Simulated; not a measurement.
# AcSn (CuAu-type structure)

Method: PBE, scalar-relativistic; no spin polarisation; PAW, 600 eV, Γ-centred 10×10×8 mesh, 0.05 eV Gaussian smearing. The datasets are the program's generated set soft_2.

```xyz
2
Lattice="3.8477 0.0000 0.0000 0.0000 3.8477 0.0000 0.0000 0.0000 4.6033" Properties=species:S:1:pos:R:3 pbc="T T T"
Ac    0.0000    0.0000    0.0000
Sn    1.9238    1.9238    2.3016
```

The cell came from substitution into a structure type; no database entry of this phase was matched, which doesn't show that none exists.

The cell above was scaled in volume, and shape and atoms were relaxed at each volume within its symmetry. Energies are counted from the cell above.

Cell and atoms are those of this level's equilibrium.

```
V (Å³/atom)  ΔE (meV/atom)  P (GPa)
      32.20           14.7      2.7
      32.71            7.6      1.8
      33.39            1.9      0.9
      34.08            0.0      0.0
      34.76            1.8     -0.8
      35.44            7.0     -1.6
      36.46           20.3     -2.6
      37.48           39.4     -3.4
```

Question: What do the points give for the equilibrium volume, the bulk modulus and its pressure derivative (third-order Birch–Murnaghan)?

Answer: V0 = 34.06 Å³/atom, B0 = 43 GPa, B0′ = 3.6.

B0·V0 = 42.6 GPa × 34.06 Å³ = 9.06 eV/atom sets the scale: near the minimum ΔE ≈ ½ B0 V0 x², with x = V/V0 − 1, and a pressure of 0.4 GPa squeezes the volume by about 1 %. At the ends of the curve: x = −5.5 % predicts 13.5 meV/atom and the run gives 14.7; x = +10.0 % predicts 45.7 meV/atom and the run gives 39.4. The curve is steeper than the parabola on the compressed side and flatter on the expanded side: the bulk modulus rises with pressure.

These numbers lack spin–orbit coupling. The run is a metal.

Wall-clock times with 2 atoms in the input, where recorded: PBE fixed-volume relaxation (7 runs), 61 s to 1.9 min each; PBE single point, 1.7 min. They ran on 2 threads (processor not recorded). The times give a sense of scale, and aren't a controlled comparison. The program was a development build.
